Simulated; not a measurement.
MnO2:
```cif
data_Mn4O8
_chemical_formula_sum 'Mn4 O8'
_space_group_name_H-M_alt 'P 1'
_space_group_IT_number 1
_cell_length_a 5.67985
_cell_length_b 5.67985
_cell_length_c 5.67985
_cell_angle_alpha 60.000
_cell_angle_beta 60.000
_cell_angle_gamma 60.000
loop_
_space_group_symop_operation_xyz
  'x, y, z'
loop_
_atom_site_label
_atom_site_type_symbol
_atom_site_fract_x
_atom_site_fract_y
_atom_site_fract_z
_atom_site_occupancy
Mn1 Mn 0.12500 0.62500 0.12500 1
Mn2 Mn 0.12500 0.12500 0.12500 1
Mn3 Mn 0.62500 0.12500 0.12500 1
Mn4 Mn 0.12500 0.12500 0.62500 1
O1 O 0.33269 0.88910 0.88910 1
O2 O 0.36090 0.36090 0.91731 1
O3 O 0.88910 0.33269 0.88910 1
O4 O 0.36090 0.36090 0.36090 1
O5 O 0.88910 0.88910 0.88910 1
O6 O 0.36090 0.91731 0.36090 1
O7 O 0.88910 0.88910 0.33269 1
O8 O 0.91731 0.36090 0.36090 1
```
The run started spin-polarised and ended ferromagnetic.

Relaxed with r²SCAN.

Q: Which orbitals make up the states near the band edges in DFT-r²SCAN with PAW potentials?

A: Top 1 eV of the valence band: O 2p 71 %, Mn 3d 27 %. Bottom 1 eV of the conduction band: Mn 3d 90 %, O 2p 8 %. Projections are on Löwdin-orthogonalised atomic valence shells; empty p or d shells of many metals are not among them.

Q: Tabulate the density of states.

A: States/eV per cell of 12 atoms, in 0.25 eV bins, energy from the valence-band maximum.

```csv
E (eV),total,O 2p,Mn 3d,O 2s
-7.07,0.00,0.00,0.00,0.00
-6.82,0.28,0.12,0.15,0.01
-6.57,0.62,0.27,0.32,0.02
-6.32,1.44,0.66,0.71,0.05
-6.07,2.71,1.38,1.18,0.06
-5.82,4.32,2.32,1.80,0.06
-5.57,9.46,4.69,4.50,0.10
-5.32,8.03,4.57,3.12,0.08
-5.07,9.64,6.31,2.87,0.15
-4.82,11.35,7.90,2.85,0.18
-4.57,20.51,12.69,7.29,0.16
-4.32,12.75,8.24,4.12,0.13
-4.07,5.80,3.66,1.80,0.20
-3.82,8.52,5.55,2.66,0.18
-3.57,11.81,7.28,4.10,0.23
-3.32,7.07,4.26,2.56,0.14
-3.07,10.68,5.80,4.54,0.19
-2.82,8.70,5.55,2.82,0.19
-2.57,6.76,4.69,1.81,0.15
-2.32,10.35,7.19,2.73,0.25
-2.07,7.82,5.06,2.45,0.19
-1.82,8.00,4.66,3.10,0.11
-1.57,13.50,8.97,4.16,0.13
-1.32,11.91,7.35,4.21,0.09
-1.07,9.31,6.66,2.38,0.10
-0.82,11.54,8.37,2.87,0.11
-0.57,10.67,8.03,2.42,0.07
-0.32,9.18,6.07,2.92,0.06
-0.07,7.29,4.83,2.29,0.06
0.18,0.00,0.00,0.00,0.00
0.43,0.00,0.00,0.00,0.00
0.68,0.00,0.00,0.00,0.00
0.93,0.00,0.00,0.00,0.00
1.18,0.00,0.00,0.00,0.00
1.43,0.04,0.00,0.04,0.00
1.68,0.50,0.02,0.48,0.00
1.93,1.25,0.09,1.15,0.01
2.18,2.87,0.24,2.59,0.02
2.43,2.91,0.39,2.45,0.04
2.68,6.37,1.49,4.58,0.22
2.93,19.51,5.45,13.32,0.55
3.18,20.59,4.53,15.58,0.28
3.43,18.04,5.35,12.42,0.06
3.68,7.92,3.30,4.55,0.01
3.93,0.00,0.00,0.00,0.00
4.18,0.31,0.08,0.20,0.02
4.43,3.54,1.02,2.26,0.20
4.68,13.57,4.28,8.47,0.64
4.93,8.73,3.29,5.20,0.16
5.18,5.82,2.45,3.32,0.01
5.43,0.03,0.01,0.02,0.00
5.68,0.00,0.00,0.00,0.00
5.93,0.00,0.00,0.00,0.00
6.18,0.00,0.00,0.00,0.00
```

Space group Fd-3m. The first step of the workflow began from a Materials Project structure, measured or hypothetical; the Crystallography Open Database copy checked does not list it. It is not the phase usual at ambient conditions (space group No. 136). Symmetry was held in the r²SCAN relaxation; whether a distortion lowers the energy is not shown. Magnetic state: ferromagnetic, chosen from 2 collinear starts compared on coarse meshes (ties went to the first, and starts can fall back to one state), not a proven ground state. Other orbital occupations within this spin state were not tried. No Hubbard U is applied.

Potentials: the later of the program's two PAW sets.
